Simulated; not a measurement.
FeS2 (marcasite type, space group Pnnm), scan of one atom of the cell

FeS2 (marcasite type, space group Pnnm)

```xyz
6
Lattice="4.3675 0.0000 0.0000 0.0000 5.3331 0.0000 0.0000 0.0000 3.3444" Properties=species:S:1:pos:R:3 pbc="T T T"
Fe     2.1837     2.6666     1.6722
Fe     0.0000     0.0000     0.0000
S      3.0886     4.6634     1.6722
S      0.9048     3.3363     0.0000
S      3.4626     1.9969     0.0000
S      1.2789     0.6697     1.6722
```

In each cell atom 3 (S, nearest neighbour Fe at 2.192 Å; its periodic images, 3.3 Å or more away, move with it) moves by s·(-0.413, -0.911, 0.000) (towards the nearest neighbour), the rest being held.

Method: PBEsol (plane waves to 420 eV, PAW, scalar-relativistic). k mesh 6×5×8 (Γ-centred), Fermi-Dirac smearing 0.05 eV. The energy includes the smearing's −TS. Compression counts positive. Left out: 1 of 11 points, with atoms too close for the PAW data. F∥ is the force on the atom along that direction. F⊥ is the part of the force across the line. FeS2 is run without spin polarisation. FeS2 was relaxed with its symmetry unable to fall. Relaxed FeS2 has the space group of a phase filed in the COD or a table of measured cells, and wasn't matched to it further. The zero of ΔE is the undisplaced structure.

```tsv
s (Å)	ΔE (meV/cell)	F∥ (eV/Å)	|F⊥| (eV/Å)	P (GPa)
-0.440	1517	6.477	1.344	7.7
-0.352	992	5.408	0.904	5.3
-0.264	569	4.184	0.552	3.2
-0.176	259	2.869	0.291	1.6
-0.088	66	1.485	0.113	0.5
0.000	0	0.002	0.002	0.0
0.088	71	-1.664	0.065	0.2
0.176	302	-3.656	0.110	1.4
0.264	730	-6.173	0.153	3.6
0.352	1412	-9.472	0.206	7.0
```

What the scan shows:

The energy at s = 0.352 Å comes out as 1412 meV/cell and the force along the line at s = -0.440 Å comes out as 6.48 eV/Å. The force constant k = d²E/ds² at s = 0 (finite differences) is 17.7 eV/Å². Symmetry of the curve: not even: the positive side lies higher at ±0.352 Å. Shape of the curve: a single well with its minimum at or next to zero displacement. Harmonic estimate at the end of the scan: ½ks² = 1095 meV/cell against the computed 1412 meV/cell, so the well is stiffer than harmonic there.

(A displaced cell: forces are minus the slopes of the energy, force constants its curvatures, and phonons follow from these.)
